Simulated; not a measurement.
Ti$_{3}$B$_{4}$Mo, in the lowest of the structures calculated here: Pm (No. 6), mP8; a = 4.5096 Å, b = 3.0354 Å, c = 5.9825 Å, α = γ = 90.00°, β = 90.35°. Method: PBEsol (plane waves to 420 eV, PAW, scalar-relativistic). Element references, the lowest calculated here: Mo (Im-3m), Ti (P6₃/mmc), B (R-3m).

Total energies (eV/atom, σ → 0; comparable only within this code, potentials and settings):

| phase | E (eV/atom) |
|---|---|
| Ti3B4Mo (Pm) | -1617.122 |
| Mo (Im-3m) | -4897.468 |
| Ti (P6₃/mmc) | -2473.897 |
| B (R-3m) | -152.668 |
| TiB2 (P6/mmm) | -927.541 |

What is the formation energy of this Pm form of Ti3B4Mo from the elements?

E_f = -1617.122 − [3 × (-2473.897) + 4 × (-152.668) + 1 × (-4897.468)] / 8 = -0.89 eV/atom (-7.1 eV per formula unit).

Static energies, no anion corrections, no zero-point energy. Values are rounded to 0.01 eV/atom. The compounds carry no spin polarisation.
